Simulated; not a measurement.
Here is the system:

TiSiO:
```
CELL_PARAMETERS angstrom
      3.18609     0.00000     0.00000
      0.00000     3.18609     0.00000
      0.00000     0.00000     6.78620
ATOMIC_POSITIONS crystal
  Ti 0.00000 0.50000 0.68451
  Ti 0.50000 0.00000 0.31549
  Si 0.00000 0.00000 0.00000
  Si 0.50000 0.50000 0.00000
  O  0.50000 0.00000 0.61013
  O  0.00000 0.50000 0.38987
```

This is the PBEsol-relaxed structure.

Question: All from the unnamed program at the PBEsol level (PAW), unless another level is named. Give the electronic character.

Answer: metallic (no gap).

Question: And the formation energy from the elements (no fitted shifts)?

Answer: -1.53 eV/atom.

Question: And the density of states at the Fermi level?

Answer: 0.24 states/eV per atom (mean over ±0.08 eV).

Space group P4/nmm. The start of the workflow was typed in or built on a structure type; neither database checked (COD, Materials Project) lists it. Its standing as an ambient phase is unchecked. The cell was relaxed with PBEsol under the symmetry of its start; whether a distortion lowers the energy is not shown. The workflow began spin-polarised and lost its moments. The compound may be a true metal, but semilocal functionals without U, or a wrong spin order, can also close a gap. The references are the lowest solids computed at this level, not always the standard phases (solids in place of the gases).

Potentials: the earlier of the program's two PAW sets. The files were generated under PBE; for other functionals the program regenerates the frozen cores, and for LDA and PBEsol the local potential too.
